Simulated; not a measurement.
Input:

Input:
```yaml
crystal:
  lattice:
    - [3.1291175889, -6.7434907262, 0.0]
    - [3.1291175889, 6.7434907262, 0.0]
    - [0.0, 0.0, 6.6347035958]
  atoms:
    - { symbol: K, position: [0.438370456, 0.561629544, 0.25] }
    - { symbol: K, position: [0.561629544, 0.438370456, 0.75] }
    - { symbol: K, position: [0.7536267849, 0.2463732151, 0.25] }
    - { symbol: K, position: [0.2463732151, 0.7536267849, 0.75] }
    - { symbol: Te, position: [0.1058775001, 0.8941224999, 0.25] }
    - { symbol: Te, position: [0.8941224999, 0.1058775001, 0.75] }
    - { symbol: O, position: [0.7611626791, 0.2388373209, 0.75] }
    - { symbol: O, position: [0.2388373209, 0.7611626791, 0.25] }
    - { symbol: F, position: [0.1291268656, 0.3509537008, 0.5344818904] }
    - { symbol: F, position: [0.8708731344, 0.6490462992, 0.4655181096] }
    - { symbol: F, position: [0.8708731344, 0.6490462992, 0.0344818904] }
    - { symbol: F, position: [0.1291268656, 0.3509537008, 0.9655181096] }
    - { symbol: F, position: [0.3509537008, 0.1291268656, 0.4655181096] }
    - { symbol: F, position: [0.6490462992, 0.8708731344, 0.5344818904] }
    - { symbol: F, position: [0.6490462992, 0.8708731344, 0.9655181096] }
    - { symbol: F, position: [0.3509537008, 0.1291268656, 0.0344818904] }
kpoints:
  mp_grid: { grid: [5, 5, 4] }
  band_path:
    path:
      - [[0.0, 0.0, 0.0], [-0.5, 0.5, 0.0], [-0.3038287441, 0.6961712559, 0.0]]  # Γ-Y-C_0
      - [[0.3038287441, 0.3038287441, 0.0], [0.0, 0.0, 0.0], [0.0, 0.0, 0.5], [0.3038287441, 0.3038287441, 0.5]]  # Σ_0-Γ-Z-A_0
      - [[-0.3038287441, 0.6961712559, 0.5], [-0.5, 0.5, 0.5], [-0.5, 0.5, 0.0]]  # E_0-T-Y
      - [[0.0, 0.0, 0.0], [0.0, 0.5, 0.0], [0.0, 0.5, 0.5], [0.0, 0.0, 0.5], [-0.5, 0.5, 0.5]]  # Γ-S-R-Z-T
      - [VBM, CBM]
    npoints: 5
hamiltonian:
  xc: r2scan
  pseudopotentials: { kind: paw }
scf:
  n_extra_bands: 32
  convergence: { dr2_threshold: 0.0000000001 }
  occupations: { method: fixed }
checkpoint: { write: static.run }
output:
  forces: true
  stress: true
  eigenvalues: true
  cutoff_correction: 700 eV
  dos:
    e_range: [-15.0, 12.0]
    de: 0.05
    nscf_kmesh: { grid: [8, 8, 7] }
    projected: { site_lists: { cell: [F, K, O, Te] } }
```

Output (shortened):

```
Pseudopotential: K, paw, valence charge 9
Pseudopotential: Te, paw, valence charge 16
Pseudopotential: O, paw, valence charge 6
Pseudopotential: F, paw, valence charge 7
Functional definition: r2SCAN
Crystal: 16 atoms, lattice volume = 280.000 Å³
Basis set: ecut = 500 eV, 7119 PW (Γ), exchange–correlation on 240×240×200 points (64 copies of the dense FFT grid, shifted against one another)
Bands: 100, of which v1, the nominal top of the filled ones, is band 68 counted from 1 (67 counted from 0)
Symmetry: 8 space group operations
Space group: Cmcm (ITA 63), of the structure as read, at distance tolerance 6.5e-5 Å
k-points: 27 of 100
SCF iter   1: F=—  HF=-27785.262491 eV  |F-HF|=—  |Δ(HF+E_count)|=         —  Δρ=7.44e-3  dr2=1.63e-1  dr2_τ=4.24e-1  ethr=1.77e-3  ⟨swp⟩=4.3  Hψ=10324  notcnv=0  defer=789
preconditioner: auto → Resta (q_TF=auto, 2.419 Å⁻¹)
SCF iter   2: F=—  HF=-27785.499554 eV  |F-HF|=—  |Δ(HF+E_count)|=   2.37e-1  Δρ=3.86e-3  dr2=1.94e-2  dr2_τ=3.75e-3  ethr=1.20e-4  ⟨swp⟩=3.0  Hψ=4697  notcnv=0  defer=810
SCF iter   3: F=—  HF=-27785.499058 eV  |F-HF|=—  |Δ(HF+E_count)|=   4.97e-4  Δρ=1.42e-3  dr2=4.18e-3  dr2_τ=4.18e-4  ethr=1.42e-5  ⟨swp⟩=3.0  Hψ=3790  notcnv=0  defer=810
SCF iter   4: F=—  HF=-27785.498639 eV  |F-HF|=—  |Δ(HF+E_count)|=   4.19e-4  Δρ=4.13e-4  dr2=4.23e-4  dr2_τ=6.36e-5  ethr=3.08e-6  ⟨swp⟩=2.0  Hψ=3302  notcnv=0  defer=810
SCF iter   5: F=—  HF=-27785.498606 eV  |F-HF|=—  |Δ(HF+E_count)|=   3.34e-5  Δρ=1.76e-4  dr2=7.18e-5  dr2_τ=9.47e-6  ethr=3.11e-7  ⟨swp⟩=2.0  Hψ=3256  notcnv=0  defer=807
SCF iter   6: F=—  HF=-27785.498608 eV  |F-HF|=—  |Δ(HF+E_count)|=   2.52e-6  Δρ=3.82e-5  dr2=5.09e-6  dr2_τ=3.62e-7  ethr=5.28e-8  ⟨swp⟩=2.0  Hψ=3248  notcnv=0  defer=749
SCF iter   7: F=—  HF=-27785.498139 eV  |F-HF|=—  |Δ(HF+E_count)|=   4.69e-4  Δρ=1.17e-5  dr2=3.68e-7  dr2_τ=2.71e-8  ethr=3.74e-9  ⟨swp⟩=2.0  Hψ=3241  notcnv=0  defer=714
SCF iter   8: F=—  HF=-27785.498139 eV  |F-HF|=—  |Δ(HF+E_count)|=   1.92e-7  Δρ=2.12e-6  dr2=1.46e-8  dr2_τ=8.87e-10  ethr=2.70e-10  ⟨swp⟩=2.0  Hψ=3834  notcnv=0  defer=716
SCF iter  10: F=-27785.498139 eV  HF=-27785.498139 eV  |F-HF|=1.46e-11  |Δ(HF+E_count)|=  7.06e-10  Δρ=1.38e-7  dr2=4.70e-11  dr2_τ=3.86e-12  ethr=1.00e-12  ⟨swp⟩=15.5  Hψ=19636  notcnv=0
SCF 1 converged in 10 iterations: F = -27785.498139 eV  dr2 = 4.70e-11
NSCF: frozen V_eff on 52 k-points
NSCF: frozen V_eff on 52 k-points
NSCF: frozen V_eff on 52 k-points
NSCF: frozen V_eff on 52 k-points
NSCF: frozen V_eff on 52 k-points
NSCF: frozen V_eff on 2 k-points
NSCF: frozen V_eff on 15 k-points
NSCF: frozen V_eff on 11 k-points
NSCF: frozen V_eff on 15 k-points
NSCF: frozen V_eff on 2 k-points
NSCF: frozen V_eff on 8 k-points
NSCF: frozen V_eff on 2 k-points
NSCF: frozen V_eff on 65 k-points
NSCF: frozen V_eff on 84 k-points
SCF converged after 10 iterations
Free energy (F): -27785.498139 eV
Harris-Foulkes:  -27785.498139 eV  (|F-HF|=1.46e-11)
Internal energy: -27785.498139 eV  (E = F + TS)
E sigma→0 (E₀):  -27785.498139 eV
Estimated correction to a cutoff of 700 eV: -0.062983 eV
Fermi energy:    2.852253 eV
--- Per-component energies (eV) ---
  E_band       = -1474.422937
  E_kinetic    = 3398.526638
  E_local      = -11356.121276  (includes V_loc(G=0)·N_el)
  E_nonlocal   = 104.993476
  E_hartree    = 4931.327230
  E_xc         = -1549.477831
  E_vxc        = -2116.246942  (∫ρ·V_xc dr)
  E_paw        = -14468.119919  (= ΣΔE_a)
  E_vpaw       = -1510.995542  (= ΣTr[D̂ρ^β])
  E_aug_tail   = 0.010031  (compensation charges beyond the density's cutoff)
  E_vtau       = 142.756232  (kinetic-family band-sum trace: ∫τ·v_τ [+ j·A + Jᵃ·Aᵃ] dr)
  E_ewald      = -8846.106445
  E_core_change = -0.530043  (= ΣΔE_core)
  E_smearing   =  0.000000  (= −TS)
  E_closure    =  0.000000  (closes the sum)
  Σ components = -27785.498139   (vs F -27785.498139, Δ=0.00e0)
  [band-id]    e_kinetic+e_local+e_nonlocal+2·e_hartree+e_vxc+e_vpaw+e_augmentation_tail+e_vtau = -1474.422924   (vs E_band -1474.422937, Δ=1.34e-5)
--- Forces (eV/Å), atoms counted from 1 ---
  atom   1  K      0.00000000     0.00074999     0.00000000
  atom   2  K      0.00000000    -0.00074999     0.00000000
  atom   3  K      0.00000000    -0.00300106     0.00000000
  atom   4  K      0.00000000     0.00300106     0.00000000
  atom   5  Te     0.00000000    -0.00212341     0.00000000
  atom   6  Te     0.00000000     0.00212341     0.00000000
  atom   7  O      0.00000000    -0.00407501     0.00000000
  atom   8  O      0.00000000     0.00407501     0.00000000
  atom   9  F      0.00037172    -0.00174834     0.00110281
  atom  10  F     -0.00037172     0.00174834    -0.00110281
  atom  11  F     -0.00037172     0.00174834     0.00110281
  atom  12  F      0.00037172    -0.00174834    -0.00110281
  atom  13  F      0.00037172     0.00174834    -0.00110281
  atom  14  F     -0.00037172    -0.00174834     0.00110281
  atom  15  F     -0.00037172    -0.00174834    -0.00110281
  atom  16  F      0.00037172     0.00174834     0.00110281
  max |Σ_I F_I| component: 8.67e-19 eV/Å
--- Stress (GPa, compression-positive) ---
        0.005411       0.000000       0.000000
        0.000000      -0.005827       0.000000
        0.000000       0.000000       0.004685
  P = ⅓ Tr σ = 0.0014 GPa (0.014 kbar)
--- Band table (eV; the first three rows and the last of 27) ---
  k-point 0: bands = ["-34.7381", "-34.7379", "-34.7119", "-34.7118", "-34.4428", "-34.4426", "-34.4039", "-34.4032", "-34.4013", "-34.4012", "-25.4425", "-25.4332", "-25.2688", "-25.2373", "-20.2590", "-20.2065", "-19.9926", "-19.9752", "-19.9406", …
  k-point 1: bands = ["-34.7381", "-34.7379", "-34.7119", "-34.7118", "-34.4428", "-34.4426", "-34.4038", "-34.4033", "-34.4012", "-34.4012", "-25.4410", "-25.4344", "-25.2643", "-25.2420", "-20.2602", "-20.2261", "-19.9815", "-19.9521", "-19.9438", …
  k-point 2: bands = ["-34.7380", "-34.7380", "-34.7118", "-34.7118", "-34.4427", "-34.4427", "-34.4036", "-34.4036", "-34.4012", "-34.4012", "-25.4375", "-25.4375", "-25.2532", "-25.2532", "-20.2525", "-20.2525", "-19.9587", "-19.9587", "-19.9183", …
  k-point 26: bands = ["-34.7380", "-34.7380", "-34.7118", "-34.7118", "-34.4427", "-34.4427", "-34.4036", "-34.4036", "-34.4012", "-34.4012", "-25.4372", "-25.4372", "-25.2535", "-25.2535", "-20.2522", "-20.2522", "-19.9598", "-19.9598", "-19.9193", …
```

Cost: around 15 core-minutes (rough) on shared cores.

The first step of the workflow began from a Materials Project structure, measured or hypothetical; the Crystallography Open Database files this formula in space group No. 63, but the cells were not matched. Whether it is the stable phase at ambient conditions was not checked. Symmetry was held in the r²SCAN relaxation; its stability against distortions is not shown here. Scalar-relativistic: spin–orbit coupling is off unless named, which matters more the heavier the elements.

Potentials: the later of the program's two PAW sets.

The program is a plane-wave DFT code.
